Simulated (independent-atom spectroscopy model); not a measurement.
## Sc₂Al₃Mo₄C₃: X-ray fluorescence

Material: Sc₂Al₃Mo₄C₃, density 5.687 g/cm³ (from a DFT-relaxed cell). Simulated primary fluorescence of a thick homogeneous sample (Sherman equation, xraylib cascade cross sections); no secondary enhancement or detector response. Only a fixed set of main lines is modelled (Kα, Kβ; from Sc Lℓ, Lη, Lα, Lβ1-4,6,15, Lγ1-3; from Gd Mα and Mβ, which are rough), and Siegbahn partners within 80 eV are merged at their weighted mean. Lines under 1 keV or 0.3 % are left out.

Conditions: 59.54 keV photons, incidence 90°, take-off 30° from the surface.

```
energy (keV)  assignment  relative intensity  depth (μm)
      17.374      Mo Kα2                51.6          49
      17.479      Mo Kα1               100.0          50
      19.601    Mo Kβ1,3                34.0          66
      19.965      Mo Kβ2                 5.4          69
```

The depth is the 1/e sampling depth of each line in this geometry.

No peak is listed for Sc, Al, C: its lines are not excited, lie outside the range or fall under the cut.
